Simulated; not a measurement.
The relaxed structure here is a generated cell of Si2W: the first start was made by placing the elements on the sites of a structure type, and the end was not matched to a known phase here, so it may be hypothetical. Known forms of Si2W include space group No. 139.

A relaxed structure of Si₂W. Space group Pnma (No. 62). Computed with r2SCAN (plane waves to 500 eV, PAW, scalar-relativistic).

```cif
data_Si8W4
_chemical_formula_sum 'W4 Si8'
_space_group_name_H-M_alt 'P 1'
_space_group_IT_number 1
_cell_length_a 6.06968
_cell_length_b 3.34175
_cell_length_c 8.35683
_cell_angle_alpha 90.000
_cell_angle_beta 90.000
_cell_angle_gamma 90.000
loop_
_space_group_symop_operation_xyz
  'x, y, z'
loop_
_atom_site_label
_atom_site_type_symbol
_atom_site_fract_x
_atom_site_fract_y
_atom_site_fract_z
_atom_site_occupancy
W1 W 0.75051 0.25000 0.67398 1
W2 W 0.25051 0.25000 0.82602 1
W3 W 0.24949 0.75000 0.32602 1
W4 W 0.74949 0.75000 0.17398 1
Si1 Si 0.63343 0.25000 0.96296 1
Si2 Si 0.13343 0.25000 0.53704 1
Si3 Si 0.36657 0.75000 0.03704 1
Si4 Si 0.86657 0.75000 0.46296 1
Si5 Si 0.56856 0.25000 0.37895 1
Si6 Si 0.06856 0.25000 0.12105 1
Si7 Si 0.43144 0.75000 0.62105 1
Si8 Si 0.93144 0.75000 0.87895 1
```

- Volume per atom: 14.13 Å³
- Density: 9.40 g/cm³
- Band gap: zero (metallic)
- Density of states at the Fermi level: about 0.076 states/eV/atom (0.05 eV Fermi–Dirac broadening, 6×11×5 k-mesh)
- Shortest distances: Si–Si 2.41 Å; Si–W 2.52 Å; W–W 3.29 Å
- k-mesh: 6×11×5

Band energies at high-symmetry points (eV from the Fermi level; labels of this space group; no spin-orbit coupling), from −5 eV up to 2.9 eV:

```csv
point,energies
Γ,-4.12 -3.95 -3.66 -3.58 -3.10 -2.91 -2.67 -2.60 -2.22 -2.17 -1.72 -1.72 -1.56 -1.03 -0.79 -0.77 -0.55 -0.26 0.61 1.03 2.05 2.07 2.33
X,-4.78 -4.78 -3.71 -3.71 -3.33 -3.33 -3.20 -3.20 -2.78 -2.78 -2.28 -2.28 -2.00 -2.00 -1.00 -1.00 -0.39 -0.39 1.19 1.19 1.82 1.82 2.45 2.45
S,-4.55 -4.55 -4.55 -4.55 -2.88 -2.88 -2.88 -2.88 -2.53 -2.53 -2.53 -2.53 -2.16 -2.16 -2.16 -2.16 1.84 1.84 1.84 1.84 2.65 2.65 2.65 2.65
Y,-3.90 -3.90 -3.13 -3.13 -2.98 -2.98 -2.52 -2.52 -2.32 -2.32 -2.28 -2.28 -1.63 -1.63 1.73 1.73 1.80 1.80 2.61 2.61 2.78 2.78
Z,-4.85 -4.85 -3.45 -3.45 -3.13 -3.13 -2.78 -2.78 -2.51 -2.51 -2.27 -2.27 -1.65 -1.65 -1.57 -1.57 0.16 0.16 0.78 0.78 1.44 1.44 2.18 2.18
U,-3.27 -3.27 -3.24 -3.24 -3.00 -3.00 -2.78 -2.78 -2.60 -2.60 -1.70 -1.70 -0.84 -0.84 -0.54 -0.54 1.37 1.37 2.01 2.01 2.70 2.70
R,-4.17 -4.17 -4.17 -4.17 -3.79 -3.79 -3.79 -3.79 -2.99 -2.99 -2.99 -2.99 -1.80 -1.80 -1.80 -1.80 2.41 2.41 2.41 2.41 2.65 2.65 2.65 2.65
T,-4.43 -4.43 -4.12 -4.12 -3.44 -3.44 -2.65 -2.65 -1.78 -1.78 -1.58 -1.58 -1.53 -1.53 1.15 1.15 2.16 2.16 2.73 2.73 2.82 2.82
```

No spin polarisation in the result.

The run could not lose the symmetry of its start, so the end can be a saddle point.
